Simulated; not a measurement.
An input:

Input:
```yaml
crystal:
  lattice:
    - [0.0, 3.3282232616, 3.3282232616]
    - [3.3282232616, 0.0, 3.3282232616]
    - [3.3282232616, 3.3282232616, 0.0]
  atoms:
    - { symbol: Sn, position: [0.5, 0.5, 0.5] }
    - { symbol: Sn, position: [0.75, 0.75, 0.75] }
kpoints:
  mp_grid: { grid: [11, 11, 11] }
  band_path:
    path:
      - [[0.0, 0.0, 0.0], [0.5, 0.0, 0.5], [0.625, 0.25, 0.625]]  # Γ-X-U
      - [[0.375, 0.375, 0.75], [0.0, 0.0, 0.0], [0.5, 0.5, 0.5], [0.5, 0.25, 0.75], [0.5, 0.0, 0.5]]  # K-Γ-L-W-X
    npoints: 18
basis: { xc_grid: 2 }
hamiltonian:
  xc: pbe
  pseudopotentials: { paw: { folder: ./paw }, kind: paw }
scf:
  n_extra_bands: 8
  convergence: { dr2_threshold: 0.0000000001 }
  occupations: { method: gaussian, width: 0.1 }
checkpoint: { write: metal.run }
output:
  forces: true
  stress: true
  eigenvalues: true
  cutoff_correction: 700 eV
  dos:
    e_range: [-15.0, 12.0]
    de: 0.05
    nscf_kmesh: { grid: [16, 16, 16] }
    projected: { site_lists: { cell: [Sn] } }
```

How many symmetry operations and irreducible k-points will the run report?

48 operations, 56 of 1331 k-points.

With a cutoff of 420 eV, how many plane waves at Γ?

1459.

It took around 19 core-seconds (rough) on shared server cores.

Space group Fd-3m (diamond). This is a known low-temperature phase of the composition, computed here at zero pressure and temperature. The PBE relaxation kept the symmetry of its start; whether a distortion lowers the energy is not shown. Spin–orbit coupling is left out wherever it is not named.

Potentials: the earlier of the program's two PAW sets.

The program is a plane-wave DFT code.
